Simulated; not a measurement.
Co:
```
Co
1.0
    0.00000     3.20655     3.20655
    3.20655     0.00000     3.20655
    3.20655     3.20655     0.00000
Co
6
Direct
  0.75000   0.75000   0.75000
  0.50000   0.50000   0.50000
  0.12500   0.12500   0.62500
  0.12500   0.62500   0.12500
  0.12500   0.12500   0.12500
  0.62500   0.12500   0.12500
```
The run started spin-polarised and ended ferromagnetic.

Relaxed with PBEsol. Special points in fractions of this cell's reciprocal vectors: Γ (0.000, 0.000, 0.000); X (0.500, 0.000, 0.500); U (0.625, 0.250, 0.625); K (0.375, 0.375, 0.750); L (0.500, 0.500, 0.500); W (0.500, 0.250, 0.750).

Problem. List the band energies nearest the Fermi level at these points for plane-wave PAW PBEsol.

Solution. In eV from the Fermi level; about four levels below and three above (degenerate sets whole), none deeper than 8.9 eV; points with the same levels are listed once.

```csv
k,below,above
Γ ↑,-1.15 -1.15 -0.20 -0.20 -0.20,1.04 2.66 2.66 2.66
X ↑,-1.37 -1.37 -1.33 -1.33,1.23 1.23 1.97 1.97
U ↑,-1.19 -1.13 -0.98 -0.66,1.47 2.01 5.23
L ↑,-1.31 -1.31 -1.02 -1.02 -0.20,1.87 2.20 2.20
W ↑,-0.67 -0.67 -0.55 -0.55,4.71 4.71 7.04 7.04
Γ ↓,-0.87 -0.87 -0.87 -0.54 -0.54,0.15 0.15 0.15
X ↓,-0.17 -0.17 -0.06 -0.06,0.42 0.42 0.43 0.43
U ↓,-1.09 -0.72 -0.68 -0.21,0.05 0.09 0.15
L ↓,-0.59 -0.59 -0.30 -0.25 -0.25,0.08 0.15 0.32 0.32
W ↓,-0.13 -0.13 -0.07 -0.07,0.32 0.32 0.61 0.61
```

Space group Fd-3m. The first step of the workflow began from a Materials Project structure, measured or hypothetical; the Crystallography Open Database copy checked does not list it. It is not the phase usual at ambient conditions (space group No. 194). The cell was relaxed with PBEsol under the symmetry of its start; whether a distortion lowers the energy is not shown. Magnetic state: ferromagnetic, chosen from 4 collinear starts compared on coarse meshes (ties went to the first, and starts can fall back to one state), not a proven ground state.

Potentials: the earlier of the program's two PAW sets. The files were generated under PBE; for other functionals the program regenerates the frozen cores, and for LDA and PBEsol the local potential too.
